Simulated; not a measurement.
An input:

Input:
```yaml
crystal:
  lattice:
    - [4.9019769372, 0.0, 0.0]
    - [0.0, 4.9019769372, 0.0]
    - [0.0, 0.0, 4.9019769372]
  atoms:
    - { symbol: Mo, position: [0.25, 0.0, 0.5] }
    - { symbol: Mo, position: [0.5, 0.75, 0.0] }
    - { symbol: Mo, position: [0.75, 0.0, 0.5] }
    - { symbol: Mo, position: [0.5, 0.25, 0.0] }
    - { symbol: Mo, position: [0.0, 0.5, 0.75] }
    - { symbol: Mo, position: [0.0, 0.5, 0.25] }
    - { symbol: Si, position: [0.0, 0.0, 0.0] }
    - { symbol: Si, position: [0.5, 0.5, 0.5] }
kpoints:
  mp_grid: { grid: [9, 9, 9] }
basis: { xc_grid: 2 }
hamiltonian:
  xc: pbe
  pseudopotentials: { kind: paw }
scf:
  occupations: { method: gaussian, width: 0.05 }
relax:
  f_tol: 0.01
  max_steps: 60
  cell: { stress_tol: 0.015 }
output: { eigenvalues: true }
```

How many symmetry operations and irreducible k-points will the run report?

48 operations, 35 of 729 k-points.

With a cutoff of 420 eV, how many plane waves at Γ?

2325.

It took around 40 core-seconds (rough) on shared server cores.

Space group Pm-3n (A15 (Cr3Si type)). The PBE relaxation kept the symmetry of its start. No spin polarisation was allowed.

Potentials: the later of the program's two PAW sets.

The program is a plane-wave DFT code.
